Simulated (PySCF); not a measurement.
A molecule has these computed properties:

dipole moment (B3LYP/def2-TZVPD, PySCF; gas phase, geometry PBE0-D3(BJ)/def2-TZVPD): 2.64 D
orbital gap (ωB97X/def2-TZVPD, PySCF; gas phase, geometry PBE0-D3(BJ)/def2-TZVPD): 8.92 eV
mean static polarisability (B3LYP/def2-TZVPD, PySCF; gas phase, geometry PBE0-D3(BJ)/def2-TZVPD): 32.2 bohr³
mean static polarisability (ωB97X/def2-TZVPD, PySCF; gas phase, geometry PBE0-D3(BJ)/def2-TZVPD): 31.1 bohr³
orbital gap (PBE/def2-TZVPD, PySCF; gas phase, geometry PBE0-D3(BJ)/def2-TZVPD): 2.55 eV
highest occupied level (B3LYP/def2-TZVPD, PySCF; gas phase, geometry PBE0-D3(BJ)/def2-TZVPD): -6.56 eV
highest occupied level (PBE/def2-TZVPD, PySCF; gas phase, geometry PBE0-D3(BJ)/def2-TZVPD): -5.47 eV
mean static polarisability (PBE/def2-TZVPD, PySCF; gas phase, geometry PBE0-D3(BJ)/def2-TZVPD): 34.1 bohr³
highest occupied level (ωB97X/def2-TZVPD, PySCF; gas phase, geometry PBE0-D3(BJ)/def2-TZVPD): -9.09 eV

**Question.** To which candidate do these values belong?
A. CuF (SMILES [F][Cu])
B. CuI (SMILES [Cu][I])
C. HCu (SMILES [CuH])
D. Cu2 (SMILES [Cu][Cu])

**Answer.** C, HCu (SMILES [CuH]). The others differ: Cu2 (SMILES [Cu][Cu]) has mean static polarisability 77.1 bohr³ (ωB97X/def2-TZVPD, PySCF; gas phase, geometry r2SCAN-D4/def2-TZVP) and orbital gap 7.22 eV (ωB97X/def2-TZVPD, PySCF; gas phase, geometry r2SCAN-D4/def2-TZVP); CuI (SMILES [Cu][I]) has mean static polarisability 66.5 bohr³ (PBE/def2-TZVPD, PySCF; gas phase, geometry PBE0-D3(BJ)/def2-TZVP) and orbital gap 1.93 eV (PBE/def2-TZVPD, PySCF; gas phase, geometry PBE0-D3(BJ)/def2-TZVP); CuF (SMILES [F][Cu]) has dipole moment 5.16 D (B3LYP/def2-TZVPD, PySCF) and mean static polarisability 22.4 bohr³ (B3LYP/def2-TZVPD, PySCF).
